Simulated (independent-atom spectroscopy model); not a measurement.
**X-ray reflectivity of NiO / Al / HfN / Al₂O₃**

Calculated: specular X-ray reflectivity by Parratt recursion with Névot-Croce roughness and Henke factors; no beam divergence or background; θ is the grazing angle of incidence, not 2θ. Photon energy 6930.3 eV; layers from the top.

```
layer  density (g/cm³)  thickness (nm)  roughness of its top (nm)
  NiO             6.57             5.4                        0.5
   Al             2.37             7.9                       0.96
  HfN            13.53            25.3                       0.46
Al₂O₃             3.95       substrate                       0.67
```

(θ (°), log₁₀ R): (0.080, 0.00), (0.110, -0.01), (0.140, -0.01), (0.170, -0.01), (0.200, -0.01), (0.230, -0.02), (0.260, -0.02), (0.290, -0.03), (0.320, -0.04), (0.350, -0.08), (0.380, -0.23), (0.410, -0.46), (0.440, -0.19), (0.470, -0.12), (0.500, -0.12), (0.530, -0.18), (0.560, -0.40), (0.590, -0.70), (0.620, -0.99), (0.650, -2.14), (0.680, -3.05), (0.710, -2.69), (0.740, -1.62), (0.770, -1.43), (0.800, -1.64), (0.830, -1.82), (0.860, -1.60), (0.890, -1.57), (0.920, -1.85), (0.950, -2.48), (0.980, -2.90), (1.010, -2.71), (1.040, -2.57), (1.070, -2.39), (1.100, -2.37), (1.130, -2.58), (1.160, -2.73), (1.190, -2.45), (1.220, -2.30), (1.250, -2.43), (1.280, -2.86), (1.310, -3.57), (1.340, -3.53), (1.370, -3.58), (1.400, -3.81), (1.430, -3.32), (1.460, -3.05), (1.490, -3.09), (1.520, -3.29), (1.550, -3.18)

The reflectivity stays below one half from 0.56° on. Away from its ends the grid shows 8 minima deeper than 0.02 in log₁₀ R, and log₁₀ R is -3.2 at 1.55°.
